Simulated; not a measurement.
A starting guess for TiB2:

```xyz
3
Lattice="-1.4195 1.4195 3.4743 1.4195 -1.4195 3.4743 1.4195 1.4195 -3.4743" Properties=species:S:1:pos:R:3 pbc="T T T"
Ti     0.0000     0.0000     0.0000
B      0.0000     0.0000     2.3299
B      0.0000     0.0000     4.6187
```

What pressure and largest force component does PBE in a plane-wave PAW code find here?

12.9 GPa and 1.05 eV/Å.

Cell and atoms are relaxed under the start's symmetry. What changes?

The volume grows by 9.8 % and the energy changes by -742 meV/atom; space group I4/mmm. Structure at the end of this first relaxation, on a 12×12×12 k-mesh:
```xyz
3
Lattice="-1.6011 1.6011 2.9995 1.6011 -1.6011 2.9995 1.6011 1.6011 -2.9995" Properties=species:S:1:pos:R:3 pbc="T T T"
Ti     0.0000     0.0000     0.0000
B      0.0000     0.0000     2.2129
B      0.0000     0.0000     3.7862
```

A made-up cell: these elements were put on the sites of a structure type; neither database checked (COD, Materials Project) lists it. It is not the phase usual at ambient conditions (space group No. 191). The PBE relaxation kept the symmetry of its start; its stability against distortions is not shown here. No spin polarisation was allowed.

Potentials: the later of the program's two PAW sets.
